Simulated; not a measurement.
A starting guess for La₂TaReN₆:

```xyz
10
Lattice="0.0000 4.0394 4.0394 4.0394 0.0000 4.0394 4.0394 4.0394 0.0000" Properties=species:S:1:pos:R:3 pbc="T T T"
La     2.0197     2.0197     2.0197
La     6.0591     6.0591     6.0591
Ta     4.0394     4.0394     4.0394
Re     0.0000     0.0000     0.0000
N      4.0394     4.0394     6.0264
N      4.0394     4.0394     2.0524
N      6.0264     4.0394     4.0394
N      2.0524     4.0394     4.0394
N      4.0394     6.0264     4.0394
N      4.0394     2.0524     4.0394
```
Starting moments (μB, in the order of the atoms La La Ta Re N N N N N N): 0.0 0.0 0.0 2.0 0.0 0.0 0.0 0.0 0.0 0.0.

Q: What pressure and largest force component does the unnamed program at the PBE level (PAW) find here?

A: -1.3 GPa and 3.46 eV/Å.

Q: Cell and atoms are relaxed under the start's symmetry. What changes?

A: The volume shrinks by 1.1 % and the energy changes by -79 meV/atom; space group Fm-3m. Structure at the end of this first relaxation, on a coarse k-mesh:
```xyz
10
Lattice="0.0000 4.0248 4.0248 4.0248 0.0000 4.0248 4.0248 4.0248 0.0000" Properties=species:S:1:pos:R:3 pbc="T T T"
La     2.0124     2.0124     2.0124
La     6.0372     6.0372     6.0372
Ta     4.0248     4.0248     4.0248
Re     0.0000     0.0000     0.0000
N      4.0248     4.0248     6.0790
N      4.0248     4.0248     1.9705
N      6.0790     4.0248     4.0248
N      1.9705     4.0248     4.0248
N      4.0248     6.0790     4.0248
N      4.0248     1.9705     4.0248
```

The start of the workflow was typed in or built on a structure type; neither database checked (COD, Materials Project) lists it. Its standing as an ambient phase is unchecked. The cell was relaxed with PBE under the symmetry of its start; its stability against distortions is not shown here. The workflow began spin-polarised and lost its moments. Scalar-relativistic: spin–orbit coupling is off unless named, which matters more the heavier the elements.

Potentials: the later of the program's two PAW sets.
